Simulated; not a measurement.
Task: Each is relaxed and computed with DFT-LDA with PAW potentials. Which is the only one with a gap?
(A) P2W, Cmc2_1 (P on 4a, P on 4a, W on 4a)
(B) Si2W, MoSi2 or CaC2 type
(C) WO3, Pbcm (W on 4d, O on 4d, O on 4c, O on 4d)
(D) SiW, rock salt

Result: C, WO3, Pbcm (W on 4d, O on 4d, O on 4c, O on 4d). WO3: gap 1.23 eV; SiW: metal; P2W: metal; Si2W: metal. Constructed cells (a structure type filled with these elements, in neither database checked): SiW, rock salt. Standing as an ambient phase not checked: WO3, Pbcm (W on 4d, O on 4d, O on 4c, O on 4d); P2W, Cmc2_1 (P on 4a, P on 4a, W on 4a). Unstable at this level: SiW, rock salt. All cells were relaxed under the symmetry of their starts (and spin orders); stability against distortions was not tested throughout. Rows with no word on spin ran without spin polarisation. Scalar-relativistic: spin–orbit coupling is off unless named, which matters more the heavier the elements.

Potentials: the later of the program's two PAW sets.
